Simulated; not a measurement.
A starting guess for As$_{2}$S$_{3}$:

```
CELL_PARAMETERS angstrom
      4.01991     0.00000     0.00000
     -2.00995     3.48134     0.00000
      0.00000     0.00000     6.26362
ATOMIC_POSITIONS crystal
  As 0.33333 0.66667 0.24670
  As 0.66667 0.33333 0.75330
  S  0.00000 0.00000 0.00000
  S  0.33333 0.66667 0.64700
  S  0.66667 0.33333 0.35300
```

Q: What pressure and largest force component does PBEsol (plane waves, PAW) find here?

A: 9.6 GPa and 0.84 eV/Å.

Q: Cell and atoms are relaxed under the start's symmetry. What changes?

A: The volume grows by 16.4 % and the energy changes by -362 meV/atom; space group P-3m1. Structure at the end of this first relaxation, on a coarse k-mesh:
```
CELL_PARAMETERS angstrom
      3.58465     0.00000     0.00000
     -1.79232     3.10439     0.00000
      0.00000     0.00000     9.17099
ATOMIC_POSITIONS crystal
  As 0.33333 0.66667 0.18169
  As 0.66667 0.33333 0.81831
  S  0.00000 0.00000 0.00000
  S  0.33333 0.66667 0.66986
  S  0.66667 0.33333 0.33014
```

The cell is a constructed one: a structure type filled with these elements; neither database checked (COD, Materials Project) lists it. COD files the formula under space group No. 2, 14. Its standing as an ambient phase is unchecked. The PBEsol (later HSE06) relaxation kept the symmetry of its start; whether a distortion lowers the energy is not shown.

Potentials: the later of the program's two PAW sets.
